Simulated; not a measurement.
## PaPb (CsCl-type structure)

Level of theory: DFT, LDA, scalar-relativistic, collinear spin; plane waves to 420 eV with PAW datasets, Γ-centred 8×8×8 mesh, 0.05 eV Gaussian smearing; PAW files: the program's generated set soft_2.

```cif
data_structure
_symmetry_space_group_name_H-M 'Pm-3m'
_symmetry_Int_Tables_number 221
_cell_length_a 3.7169
_cell_length_b 3.7169
_cell_length_c 3.7169
_cell_angle_alpha 90.000
_cell_angle_beta 90.000
_cell_angle_gamma 90.000
_cell_volume 51.35
loop_
_atom_site_label
_atom_site_type_symbol
_atom_site_symmetry_multiplicity
_atom_site_Wyckoff_symbol
_atom_site_fract_x
_atom_site_fract_y
_atom_site_fract_z
_atom_site_occupancy
Pa1 Pa 1 a 0.00000 0.00000 0.00000 1
Pb1 Pb 1 b 0.50000 0.50000 0.50000 1
```

The start was a prototype's sites filled with these elements, not a measured cell.

Magnetic state: ferromagnetic, site spin moments Pa 0.38 μB.

The cell above was scaled in volume, its shape and atoms being fixed by the lattice's symmetry. Energies are counted from the cell above.

Cell and atoms are those of this level's equilibrium.

```tsv
V (Å³/atom)	ΔE (meV/atom)	P (GPa)	largest moment (μB)
24.65	13.3	4.4	0.00
25.16	3.1	2.0	0.00
25.67	0.0	0.1	0.38
26.19	2.5	-1.8	0.42
26.70	10.8	-3.5	0.45
```

**Question.** Can a bulk modulus be trusted from these points?

**Answer.** No. The site moments jump between neighbouring points, so the points belong to different magnetic states and not to one curve.

The magnetic state changes along the curve.

No spin–orbit coupling, a notable omission for heavy elements. The run wasn't fully tested for a lower electronic state. Site moments are of spin, integrated over atomic spheres. Only parallel moments were tried, so the real magnetic order may be another. The run is a metal.

Timing: 5 of the runs behind this (inputs of 2 atoms) took 3.4 to 14 s of wall time each (median 4.3 s), on 4 threads (processor not recorded). The program was a development build.
